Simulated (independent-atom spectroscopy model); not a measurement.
X-ray reflectivity of La₂O₃ / In / WSe₂ / Si

Calculated: specular X-ray reflectivity by Parratt recursion with Névot-Croce roughness and Henke factors; no beam divergence or background; θ is the grazing angle of incidence, not 2θ. Photon energy 8047.8 eV; layers from the top.

```tsv
layer	density (g/cm³)	thickness (nm)	roughness of its top (nm)
La₂O₃	6.26	2.04	0.68
In	6.66	10.6	0.68
WSe₂	8.61	3.82	0.39
Si	2.33	substrate	0.82
```

(θ (°), log₁₀ R): (0.100, -0.03), (0.150, -0.05), (0.200, -0.08), (0.250, -0.12), (0.300, -0.19), (0.350, -0.37), (0.400, -1.05), (0.450, -1.83), (0.500, -1.32), (0.550, -1.52), (0.600, -2.27), (0.650, -3.43), (0.700, -2.29), (0.750, -2.20), (0.800, -2.48), (0.850, -3.25), (0.900, -4.30), (0.950, -3.20), (1.000, -3.08), (1.050, -3.31), (1.100, -3.89), (1.150, -4.39), (1.200, -3.99), (1.250, -3.94), (1.300, -4.23), (1.350, -4.69), (1.400, -4.50), (1.450, -4.27), (1.500, -4.31), (1.550, -4.67), (1.600, -5.66), (1.650, -5.40), (1.700, -4.81), (1.750, -4.69), (1.800, -4.84), (1.850, -5.26), (1.900, -6.33), (1.950, -6.27), (2.000, -5.61), (2.050, -5.48), (2.100, -5.57), (2.150, -5.85), (2.200, -6.34), (2.250, -7.28), (2.300, -7.34), (2.350, -6.69), (2.400, -6.45), (2.450, -6.41), (2.500, -6.53), (2.550, -6.84)

The reflectivity stays below one half from 0.35° on. Away from its ends the grid shows 8 minima deeper than 0.02 in log₁₀ R, and log₁₀ R is -6.8 at 2.55°.
